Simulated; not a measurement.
## Computed properties of ZrN

ZrN:
Space group Pm-3m (No. 221); a = b = c = 4.4318 Å, α = β = γ = 90.00°

```json
[
 {"atom": "Zr", "site": "3c", "symmetry": "4/mm.m", "x": "0.0000", "y": "0.5000", "z": "0.5000"},
 {"atom": "N", "site": "3d", "symmetry": "4/mm.m", "x": "0.0000", "y": "0.0000", "z": "0.5000"}
]
```

Space group Pm-3m (No. 221); conventional cell a = 4.432 Å, b = 4.432 Å, c = 4.432 Å, α = 90.00°, β = 90.00°, γ = 90.00°.

Method: PBEsol in a plane-wave PAW code. Geometry: relaxed at this level of theory. Other levels are named where they apply.

### Cell and energy

* **Volume per atom**: 14.51 Å³
* **Density**: 6.02 g/cm³
* **Formation energy from the elements (no fitted shifts)**: -0.76 eV/atom

### Electronic structure

* **Electronic character**: metallic (no gap)
* **Density of states at the Fermi level**: 0.81 states/eV per atom (mean over ±0.08 eV)
* **Gap with spin–orbit coupling**: none (metallic)

### Mechanics

- Bulk modulus (Birch–Murnaghan fit): 187 GPa
- Pressure derivative B′: 4.0
- Elastic constants (relaxed ions, GPa): C11 = 343, C12 = 111, C44 = 49.6
- Mechanical stability: stable (all eigenvalues of C positive)
- Hill bulk and shear moduli: 188 and 70.2 GPa
- Young's modulus: 187 GPa
- Poisson's ratio: 0.33
- Debye temperature from the elastic constants: 468 K

### Phonons

* **Highest zone-centre frequency**: 457 cm⁻¹
* **Zone-centre stability**: no imaginary mode at Γ

The start of the workflow was typed in or built on a structure type; neither database checked (COD, Materials Project) lists it. It is not the phase usual at ambient conditions (space group No. 225). The PBEsol relaxation kept the symmetry of its start. The run is not spin-polarised. The volume moved by 17 % from the start of the relaxation. With an odd number of electrons in the cell and no spin polarisation, the count alone makes it a metal. As this level gives no gap, shear constants depend on the k-mesh and smearing (Fermi–Dirac, 0.1 eV here). As this level gives no gap, phonon frequencies hold no LO–TO term and depend on the k-mesh and smearing (Fermi–Dirac, 0.1 eV here). The references are the lowest solids computed at this level, not always the standard phases (solids in place of the gases). Spin–orbit coupling is left out wherever it is not named.

Potentials: the earlier of the program's two PAW sets. The files were generated under PBE; for other functionals the program regenerates the frozen cores, and for LDA and PBEsol the local potential too.
